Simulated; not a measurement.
AuI:
```xyz
8
Lattice="4.3126 0.0000 0.0000 0.0000 4.3126 0.0000 0.0000 0.0000 14.1248" Properties=species:S:1:pos:R:3 pbc="T T T"
Au     3.2344     1.0781    10.5936
Au     1.0781     1.0781     3.5312
Au     1.0781     3.2344    10.5936
Au     3.2344     3.2344     3.5312
I      0.0000     2.1563     8.4561
I      0.0000     2.1563     1.3937
I      2.1563     0.0000     5.6687
I      2.1563     0.0000    12.7311
```

Relaxed with r²SCAN+D4.

Q: Map the electron localisation function on the plane through (0.750, 0.250, 0.750) spanned by u = [0, 0, 1] and v = [1, 1, 0] in lattice vectors, from the unnamed program at the r²SCAN+D4 level (PAW).

A: x is the fraction of u, y of v (the angle between them is 90°; rows are the nearest grid lines); atoms in the plane: Au at (0.00, 0.00), Au at (0.00, 0.50), I at (0.85, 0.25), I at (0.35, 0.25), I at (0.65, 0.75), I at (0.15, 0.75).
```
y \ x   0.000  0.100  0.175  0.275  0.375  0.450  0.550  0.625  0.725  0.825  0.900   1.00
------  -----  -----  -----  -----  -----  -----  -----  -----  -----  -----  -----  -----
1.00    0.796  0.255  0.564  0.185  0.665  0.043  0.043  0.665  0.185  0.564  0.255  0.796
0.933   0.620  0.541  0.695  0.027  0.128  0.043  0.142  0.748  0.726  0.117  0.202  0.620
0.833   0.341  0.553  0.479  0.195  0.015  0.108  0.330  0.449  0.736  0.007  0.133  0.341
0.767   0.166  0.462  0.194  0.351  0.018  0.127  0.384  0.185  0.678  0.005  0.053  0.166
0.700   0.230  0.501  0.289  0.298  0.016  0.120  0.366  0.270  0.697  0.006  0.083  0.230
0.600   0.563  0.632  0.650  0.039  0.035  0.065  0.214  0.664  0.793  0.034  0.196  0.563
0.533   0.727  0.369  0.696  0.050  0.405  0.033  0.080  0.771  0.504  0.329  0.212  0.727
0.467   0.727  0.212  0.329  0.504  0.771  0.080  0.033  0.405  0.050  0.696  0.369  0.727
0.400   0.563  0.196  0.034  0.793  0.664  0.214  0.065  0.035  0.039  0.650  0.632  0.563
0.300   0.230  0.083  0.006  0.697  0.270  0.366  0.120  0.016  0.298  0.289  0.501  0.230
0.233   0.166  0.053  0.005  0.678  0.185  0.384  0.127  0.018  0.351  0.194  0.462  0.166
0.167   0.341  0.133  0.007  0.736  0.449  0.330  0.108  0.015  0.195  0.479  0.553  0.341
0.0667  0.620  0.202  0.117  0.726  0.748  0.142  0.043  0.128  0.027  0.695  0.541  0.620
0.000   0.796  0.255  0.564  0.185  0.665  0.043  0.043  0.665  0.185  0.564  0.255  0.796
```

The density is the valence pseudo-density with augmentation charge, so density and ELF within about 1 Å of a nucleus are not all-electron values.

Space group P4_2/ncm. The first step of the workflow began from a Materials Project structure, measured or hypothetical; the Crystallography Open Database files this formula in space group No. 138, but the cells were not matched. Its standing as an ambient phase is unchecked. Symmetry was held in the r²SCAN+D4 relaxation; whether a distortion lowers the energy is not shown. Scalar-relativistic: spin–orbit coupling is off unless named, which matters more the heavier the elements.

Potentials: the later of the program's two PAW sets.
